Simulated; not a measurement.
Problem. Each is relaxed and computed with PBE in a plane-wave PAW code. Which is the only one with a gap?
A) GeS, Pnma (Ge on 4c, S on 4c)
B) GePt, Pnma (Ge on 4c, Pt on 4c)
C) NiGe, CsCl type
D) SiGe, P-6m2 (Ge on 1a, Si on 1f)

Solution. A, GeS, Pnma (Ge on 4c, S on 4c). GeS: gap 1.24 eV (direct); NiGe: metal; GePt: metal; SiGe: metal. Constructed cells (a structure type filled with these elements, in neither database checked): NiGe, CsCl type; SiGe, P-6m2 (Ge on 1a, Si on 1f). Began spin-polarised and lost the moments: NiGe, CsCl type. Weakly bound layers, chains or molecules computed without a dispersion correction, so cells and soft constants are ill determined: GeS, Pnma (Ge on 4c, S on 4c). All cells were relaxed under the symmetry of their starts (and spin orders); stability against distortions was not tested throughout. Rows with no word on spin ran without spin polarisation. Scalar-relativistic: spin–orbit coupling is off unless named, which matters more the heavier the elements.

Potentials: the earlier of the program's two PAW sets.
